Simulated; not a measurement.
A relaxed structure of ScF3 is spoiled in several ways and relaxed again each time (noise and exchanges are one random draw each; squeezed and stretched starts keep its symmetry, which their runs cannot lower; pressure is positive under compression). All values below come from PBEsol (plane waves to 420 eV, PAW, scalar-relativistic).

Space group Pm-3m (No. 221); a = b = c = 4.0205 Å, α = β = γ = 90.00°

```csv
atom,site,symmetry,x,y,z
Sc,1a,m-3m,0.0000,0.0000,0.0000
F,3d,4/mm.m,0.0000,0.0000,0.5000
```

| change | first pressure (GPa) | largest first force (eV/Å) | released (eV/atom) | moves | outcome | final group | E − E(parent) (eV/atom) |
|---|---|---|---|---|---|---|---|
| with one F and one Sc atom exchanged in a cell of 4 atoms | 1.4 | 0.00 | 0.65 | 11 | trapped higher | P4/mmm | +1.653 |
| with every coordinate shifted by Gaussian noise of σ = 0.3 Å | – | – | 0.55 | 5 | returns to the parent | Pm-3m | 0.000 |
| stretched uniformly to 115 % of its volume | … | 0.00 | … | 5 | … | … | … |

Fill in the missing entries.


- stretched uniformly to 115 % of its volume, first pressure (GPa): -9.9
- stretched uniformly to 115 % of its volume, released (eV/atom): 0.085
- stretched uniformly to 115 % of its volume, outcome: returns to the parent
- stretched uniformly to 115 % of its volume, final group: Pm-3m
- stretched uniformly to 115 % of its volume, E − E(parent) (eV/atom): 0.000

First-step values come from each run's starting, coarser k-mesh (6×6×6). Each cell has its own k-point mesh; energy differences are given only to the digits this allows. No spin polarisation in the result.
